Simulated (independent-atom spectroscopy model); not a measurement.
**X-ray reflectivity of IrO₂ / SiO₂**

Model calculation of the specular X-ray reflectivity by Parratt recursion with Névot-Croce roughness and Henke factors; no beam divergence or background; θ is the grazing angle of incidence, not 2θ. Photon energy 8047.8 eV; layers from the top.

```tsv
layer	density (g/cm³)	thickness (nm)	roughness of its top (nm)
IrO₂	11.56	2.11	0.34
SiO₂	2.2	substrate	0.7
```

| θ (°) | log₁₀ R |
| --- | --- |
| 0.1 | -0.02 |
| 0.15 | -0.03 |
| 0.2 | -0.06 |
| 0.25 | -0.45 |
| 0.3 | -0.67 |
| 0.35 | -0.84 |
| 0.4 | -0.99 |
| 0.45 | -1.12 |
| 0.5 | -1.24 |
| 0.55 | -1.35 |
| 0.6 | -1.46 |
| 0.65 | -1.57 |
| 0.7 | -1.67 |
| 0.75 | -1.77 |
| 0.8 | -1.87 |
| 0.85 | -1.97 |
| 0.9 | -2.07 |
| 0.95 | -2.18 |
| 1 | -2.28 |
| 1.05 | -2.38 |
| 1.1 | -2.49 |
| 1.15 | -2.59 |
| 1.2 | -2.70 |
| 1.25 | -2.81 |
| 1.3 | -2.92 |
| 1.35 | -3.03 |
| 1.4 | -3.14 |
| 1.45 | -3.26 |
| 1.5 | -3.37 |
| 1.55 | -3.49 |
| 1.6 | -3.60 |
| 1.65 | -3.71 |
| 1.7 | -3.82 |
| 1.75 | -3.93 |
| 1.8 | -4.03 |
| 1.85 | -4.12 |
| 1.9 | -4.21 |
| 1.95 | -4.29 |
| 2 | -4.36 |
| 2.05 | -4.42 |
| 2.1 | -4.48 |
| 2.15 | -4.53 |
| 2.2 | -4.58 |
| 2.25 | -4.63 |
| 2.3 | -4.68 |
| 2.35 | -4.72 |
| 2.4 | -4.77 |
| 2.45 | -4.82 |
| 2.5 | -4.86 |
| 2.55 | -4.91 |

The reflectivity stays below one half from 0.25° on. Away from its ends the grid shows no minima deeper than 0.02 in log₁₀ R, and log₁₀ R is -4.9 at 2.55°.
